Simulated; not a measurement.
Input:

KZnF$_{3}$ (cubic perovskite, Pm-3m), a = b = c = 4.079 Å, α = β = γ = 90.00°.

This is the HSE06-relaxed structure.

Problem. All from plane-wave PAW HSE06, unless another level is named. Estimate the band gap.

Solution. 6.28 eV (indirect).

Problem. Next, the smallest direct gap on the standard path?

Solution. 7.86 eV.

Problem. Give the conduction-band minimum.

Solution. at Γ.

Problem. What about the valence-band maximum?

Solution. at R.

Symmetry was held in the HSE06 relaxation. The hybrid was solved on a coarse mesh, the path and, where they were found, the r²SCAN edge points; its band edges are the extreme levels among these.

Potentials: the later of the program's two PAW sets.
